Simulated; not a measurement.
A relaxed structure of La3S4. Computed with r2SCAN (plane waves to 500 eV, PAW, scalar-relativistic).

```cif
data_La6S8
_chemical_formula_sum 'La6 S8'
_space_group_name_H-M_alt 'P 1'
_space_group_IT_number 1
_cell_length_a 7.58475
_cell_length_b 7.58475
_cell_length_c 7.58475
_cell_angle_alpha 109.471
_cell_angle_beta 109.471
_cell_angle_gamma 109.471
loop_
_space_group_symop_operation_xyz
  'x, y, z'
loop_
_atom_site_label
_atom_site_type_symbol
_atom_site_fract_x
_atom_site_fract_y
_atom_site_fract_z
_atom_site_occupancy
La1 La 0.87500 0.12500 0.75000 1
La2 La 0.62500 0.37500 0.25000 1
La3 La 0.75000 0.87500 0.12500 1
La4 La 0.25000 0.62500 0.37500 1
La5 La 0.12500 0.75000 0.87500 1
La6 La 0.37500 0.25000 0.62500 1
S1 S 0.64948 0.64948 0.64948 1
S2 S 0.35052 0.50000 0.00000 1
S3 S 0.50000 0.00000 0.85052 1
S4 S 0.00000 0.35052 0.50000 1
S5 S 0.85052 0.50000 0.00000 1
S6 S 0.14948 0.14948 0.14948 1
S7 S 0.00000 0.85052 0.50000 1
S8 S 0.50000 0.00000 0.35052 1
```

### Question
Find the space group and the Wyckoff positions (tolerance 0.01 Å).

### Answer
Space group I-43d (No. 220); a = 8.7581 Å, b = 8.7581 Å, c = 8.7581 Å, α = 90.00°, β = 90.00°, γ = 90.00°

```
atom  site  symmetry       x       y       z
----  ----  --------  ------  ------  ------
La     12a      -4..  0.0000  0.2500  0.3750
S      16c       .3.  0.0747  0.0747  0.0747
```

### Question
Give the shortest distances between elements (the closest pairs, up to four, under 3.6 Å).

### Answer
La–S 2.95 Å; S–S 3.34 Å.

- Volume per atom: 23.99 Å³
- Density: 5.39 g/cm³
- Band gap: zero (metallic)
- Density of states at the Fermi level: about 0.88 states/eV/atom (0.05 eV Fermi–Dirac broadening, 6×6×6 k-mesh)

No spin polarisation in the result.

The run could not lose the symmetry of its start.
